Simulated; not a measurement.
# Stability test of a NbH3 cell

All numbers below come from DFT r2SCAN, scalar-relativistic, plane waves, PAW. Plane waves to 500 eV, a k mesh through Γ of 12×12×12 on the computed 4-atom cell and Gaussian smearing (0.10 eV); no spin polarisation.

The cell below (4 atoms, Pm-3m (No. 221)) is relaxed within its symmetry. It is a trial structure, and others of NbH3 can lie lower.

```xyz
4
Lattice="3.6365 0.0000 0.0000 0.0000 3.6365 0.0000 0.0000 0.0000 3.6365" Properties=species:S:1:pos:R:3 pbc="T T T"
Nb    0.0000    0.0000    0.0000
H     1.8182    0.0000    0.0000
H     0.0000    1.8182    0.0000
H     0.0000    0.0000    1.8182
```

For the test a repeat of it with 8 atoms was strained at random by about 1.5 %, the atoms were moved at random (σ = 0.15 Å), and all was relaxed without symmetry on a coarse k mesh with 0.1 eV smearing.

The k mesh leaves about 4 meV/atom of noise in metals.

(1) Does it come back?

Answers

(1) It doesn't return. The energy falls by 607 meV/atom on that mesh, the volume changes by -39.3 %, and the end has space group Ama2 (No. 40) at a loose tolerance.

Cost: 3 runs of about 17 core-minutes in all, on Arm Neoverse V2 (shared hosts).